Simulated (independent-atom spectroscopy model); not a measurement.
**Electron backscattering and penetration of SmLuSe₃**

Material: SmLuSe₃, density 7.157 g/cm³ (from a DFT-relaxed cell). Monte Carlo simulation with 6000 electron tracks, free-atom Dirac elastic cross sections and the Joy-Luo stopping power; no straggling, secondaries or channelling.

Beam tilt 30° from the normal.

```
beam (keV)  backscatter coefficient  mean exit energy / beam energy  depth holding 99 % of tracks (nm)  median deposition depth (nm)  radius holding 90 % of exits (nm)
        10                     0.44                            0.75                                450                           130                                240
        30                     0.46                            0.76                               2500                           740                               1400
        50                     0.45                            0.77                               6000                          1700                               3200
```

Run: 3.0 s of CPU time on 1 thread of Intel(R) Xeon(R) Processor @ 2.60GHz (shared host), peak memory 0.87 GiB.
